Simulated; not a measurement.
A starting guess for CrO2:

```
CELL_PARAMETERS angstrom
      4.42100     0.00000     0.00000
      0.00000     4.42100     0.00000
      0.00000     0.00000     2.91700
ATOMIC_POSITIONS crystal
  Cr 0.00000 0.00000 0.00000
  Cr 0.50000 0.50000 0.50000
  O  0.30100 0.30100 0.00000
  O  0.19900 0.80100 0.50000
  O  0.69900 0.69900 0.00000
  O  0.80100 0.19900 0.50000
```
Starting moments (μB, in the order of the atoms Cr Cr O O O O): 3.0 3.0 0.0 0.0 0.0 0.0.

**Question.** What pressure and largest force component does plane-wave PAW PBEsol find here?

**Answer.** -6.3 GPa and 0.25 eV/Å.

**Question.** Cell and atoms are relaxed under the start's symmetry. What changes?

**Answer.** The volume shrinks by 2.3 % and the energy changes by -6 meV/atom; space group P4_2/mnm. Structure at the end of this first relaxation, on a coarse k-mesh:
```
CELL_PARAMETERS angstrom
      4.39305     0.00000     0.00000
      0.00000     4.39305     0.00000
      0.00000     0.00000     2.88718
ATOMIC_POSITIONS crystal
  Cr 0.00000 0.00000 0.00000
  Cr 0.50000 0.50000 0.50000
  O  0.30343 0.30343 0.00000
  O  0.19657 0.80343 0.50000
  O  0.69657 0.69657 0.00000
  O  0.80343 0.19657 0.50000
```

Symmetry was held in the PBEsol relaxation. The runs shown start from the moments given; the last run of the workflow is ferromagnetic, chosen from 5 collinear starts compared on coarse meshes with r²SCAN (ties went to the first, and starts can fall back to one state), not a proven ground state. Textbook magnetic order: ferromagnetic. For itinerant 3d metals, meta-GGAs of the SCAN family and hybrids are commonly reported to give too large moments.

Potentials: the later of the program's two PAW sets.
